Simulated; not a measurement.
Co$_{3}$O$_{4}$:
```xyz
14
Lattice="0.0000 3.9876 3.9876 3.9876 0.0000 3.9876 3.9876 3.9876 0.0000" Properties=species:S:1:pos:R:3 pbc="T T T"
Co     6.9783     4.9845     4.9845
Co     6.9783     6.9783     6.9783
Co     4.9845     4.9845     6.9783
Co     4.9845     6.9783     4.9845
Co     1.9938     1.9938     1.9938
Co     3.9876     3.9876     3.9876
O      2.8921     2.8921     5.0831
O      3.0893     0.8983     3.0893
O      5.0831     2.8921     2.8921
O      0.8983     0.8983     0.8983
O      2.8921     5.0831     2.8921
O      3.0893     3.0893     0.8983
O      5.0831     5.0831     5.0831
O      0.8983     3.0893     3.0893
```
The run is spin-polarised; directions of the spins, atom by atom: 0 0 0 0 ↓ ↑ 0 0 0 0 0 0 0 0.

Relaxed with PBEsol. Independent-particle spectrum: no excitons, no local fields, no scissors shift; 5×5×5 k-mesh; 0.1 eV broadening; ε₁ of the summed bands alone.

Task: Tabulate the dielectric function from plane-wave PAW PBEsol.

Result: 

```tsv
E (eV)	ε₁ xx	ε₂ xx
0.0	40.61	0.00
0.5	28.32	20.01
1.0	3.60	23.97
1.5	11.36	14.71
2.0	2.06	14.51
2.5	-2.83	12.21
3.0	-1.50	8.39
3.5	-1.76	5.08
4.0	0.74	1.05
4.5	3.91	2.48
5.0	6.25	3.74
5.5	3.12	9.31
6.0	-1.36	7.35
6.5	-0.30	3.82
7.0	-1.97	4.08
7.5	-0.88	2.81
8.0	-0.14	2.33
8.5	-0.46	2.47
9.0	-0.44	1.90
9.5	0.39	1.25
10.0	0.70	1.45
10.5	0.71	1.17
11.0	1.06	1.10
11.5	1.57	1.19
12.0	1.73	1.28
```

Task: From ε at 0.4 eV (xx: 31.35 + 21.84i), find n, k, the normal reflectivity and the absorption coefficient.

Result: n = 5.90, k = 1.852, R = 54 %, α = 2kE/ħc = 75000 cm⁻¹.

With all bands, ε∞ without local fields is 41.0. This large value goes with the small PBEsol gap: 0.20 eV, direct, at X. The optics mesh misses that point (its least direct gap is 0.33 eV), so ε∞ and the spectrum below about 0.5 eV are not shown to be converged with the k-mesh.

Space group Fd-3m. The first step of the workflow began from a Materials Project structure, measured or hypothetical; the Crystallography Open Database files this formula in space group No. 227, but the cells were not matched. Its standing as an ambient phase is unchecked. Symmetry was held in the PBEsol relaxation, as lowered by the spin order; its stability against distortions is not shown here. The final state is antiferromagnetic, chosen from 2 collinear starts compared on coarse meshes (ties went to the first, and starts can fall back to one state), not a proven ground state. No Hubbard U is applied.

Potentials: the later of the program's two PAW sets.
